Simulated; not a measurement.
A starting guess for ReSe$_{2}$:

```xyz
3
Lattice="1.6791 0.9694 6.5011 -1.6791 0.9694 6.5011 0.0000 -1.9388 6.5011" Properties=species:S:1:pos:R:3 pbc="T T T"
Re     0.0000     0.0000     0.0000
Se     0.0000     0.0000     4.8309
Se     0.0000     0.0000     8.1719
```

Task: What pressure and largest force component does plane-wave PAW r²SCAN+D4 find here?

Result: -6.2 GPa and 0.93 eV/Å.

Task: Cell and atoms are relaxed under the start's symmetry. What changes?

Result: The volume shrinks by 0.2 % and the energy changes by -42 meV/atom; space group R3m. Structure at the end of this first relaxation, on a coarse k-mesh:
```xyz
3
Lattice="1.7151 0.9902 6.2199 -1.7151 0.9902 6.2199 0.0000 -1.9804 6.2199" Properties=species:S:1:pos:R:3 pbc="T T T"
Re     0.0000     0.0000     0.0001
Se     0.0000     0.0000     4.6844
Se     0.0000     0.0000     7.7559
```

A made-up cell: these elements were put on the sites of a structure type; neither database checked (COD, Materials Project) lists it. COD files the formula under space group No. 2. Its standing as an ambient phase is unchecked. The cell was relaxed with r²SCAN+D4 under the symmetry of its start; whether a distortion lowers the energy is not shown. No spin polarisation was allowed. Scalar-relativistic: spin–orbit coupling is off unless named, which matters more the heavier the elements.

Potentials: the earlier of the program's two PAW sets. The files were generated under PBE; for other functionals the program regenerates the frozen cores, and for LDA and PBEsol the local potential too.
